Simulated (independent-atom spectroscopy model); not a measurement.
**X-ray reflectivity of TaN / MgO**

Model calculation of the specular X-ray reflectivity by Parratt recursion with Névot-Croce roughness and Henke factors; no beam divergence or background; θ is the grazing angle of incidence, not 2θ. Photon energy 8047.8 eV; layers from the top.

| layer | density (g/cm³) | thickness (nm) | roughness of its top (nm) |
| --- | --- | --- | --- |
| TaN | 13.46 | 30 | 0.71 |
| MgO | 3.58 | substrate | 0.77 |

```csv
θ (°),log₁₀ R
0.08,-0.01
0.11,-0.02
0.14,-0.02
0.17,-0.03
0.2,-0.03
0.23,-0.04
0.26,-0.05
0.29,-0.05
0.32,-0.06
0.35,-0.08
0.38,-0.09
0.41,-0.12
0.44,-0.18
0.47,-0.39
0.5,-0.69
0.53,-0.94
0.56,-1.32
0.59,-1.13
0.62,-1.50
0.65,-1.91
0.68,-1.55
0.71,-1.67
0.74,-2.28
0.77,-2.22
0.8,-1.94
0.83,-2.11
0.86,-2.73
0.89,-2.66
0.92,-2.32
0.95,-2.42
0.98,-2.95
1.01,-3.20
1.04,-2.74
1.07,-2.71
1.1,-3.06
1.13,-3.69
1.16,-3.25
1.19,-3.03
1.22,-3.19
1.25,-3.76
1.28,-3.90
1.31,-3.46
1.34,-3.41
1.37,-3.73
1.4,-4.37
1.43,-4.04
1.46,-3.76
1.49,-3.85
1.52,-4.30
1.55,-4.73
```

The reflectivity stays below one half from 0.47° on. Away from its ends the grid shows 8 minima deeper than 0.02 in log₁₀ R, and log₁₀ R is -4.7 at 1.55°.
